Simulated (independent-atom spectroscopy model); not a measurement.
Model calculation of the refractive index n = 1 − δ + i β from Henke atomic scattering factors, independent atoms; the tables cover 30 eV to 30 keV.

The intended calculation: PrNi₄Sn₂, density 8.738 g/cm³, photon energy 1740 eV.

Question: This was typed. What does the program do?

```yaml
formula: Pr2Ni4Sn
density: 8.738   # g/cm3
photon_energy: 1740   # eV
```

Answer: It runs and returns δ = 4.807e-04, β = 1.594e-04. The atom counts were typed in reverse order, Pr₂Ni₄Sn for PrNi₄Sn₂. The sound input gives δ = 4.881e-04 and β = 1.434e-04.
